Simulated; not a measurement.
### Question
Each is relaxed and computed with PBE in a plane-wave PAW code. Which is the only one with a gap?
A. BC5, P3m1 (Pearson symbol hP6)
B. SiB12C2, R-3m (B on 18h, B on 18h, C on 6c, Si on 3b)
C. SiC, rock salt
D. SiC2, P4_2/mmc (Si on 2e, C on 4i)

### Answer
B, SiB12C2, R-3m (B on 18h, B on 18h, C on 6c, Si on 3b). SiB12C2: gap 1.61 eV (indirect); SiC2: metal; SiC: metal; BC5: metal. Built on a structure type that need not be the filed one of that space group: BC5, P3m1 (Pearson symbol hP6). Typed or built starts, not in the databases checked: SiB12C2, R-3m (B on 18h, B on 18h, C on 6c, Si on 3b); SiC2, P4_2/mmc (Si on 2e, C on 4i). Not the usual ambient phase: SiC, rock salt. Standing as an ambient phase not checked: BC5, P3m1 (Pearson symbol hP6). All cells were relaxed under the symmetry of their starts (and spin orders); stability against distortions was not tested throughout.

Potentials: the earlier of the program's two PAW sets.
